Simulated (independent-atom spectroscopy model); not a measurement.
**X-ray reflectivity of ZrO₂ / GaAs**

Simulated: specular X-ray reflectivity by Parratt recursion with Névot-Croce roughness and Henke factors; no beam divergence or background; θ is the grazing angle of incidence, not 2θ. Photon energy 6930.3 eV; layers from the top.

```
layer  density (g/cm³)  thickness (nm)  roughness of its top (nm)
 ZrO₂             5.52            5.57                       0.99
 GaAs             5.32       substrate                       0.16
```

```tsv
θ (°)	log₁₀ R
0.1	-0.01
0.15	-0.02
0.2	-0.03
0.25	-0.04
0.3	-0.06
0.35	-0.14
0.4	-0.76
0.45	-1.13
0.5	-1.41
0.55	-1.65
0.6	-1.87
0.65	-2.09
0.7	-2.31
0.75	-2.53
0.8	-2.74
0.85	-2.97
0.9	-3.19
0.95	-3.40
1	-3.59
1.05	-3.76
1.1	-3.89
1.15	-3.98
1.2	-4.06
1.25	-4.14
1.3	-4.21
1.35	-4.30
1.4	-4.40
1.45	-4.52
1.5	-4.66
1.55	-4.82
1.6	-5.01
1.65	-5.23
1.7	-5.50
1.75	-5.84
1.8	-6.28
1.85	-6.98
1.9	-8.01
1.95	-7.05
2	-6.63
2.05	-6.42
```

The reflectivity stays below one half from 0.4° on. Away from its ends the grid shows 1 minimum deeper than 0.02 in log₁₀ R, and log₁₀ R is -6.4 at 2.05°.
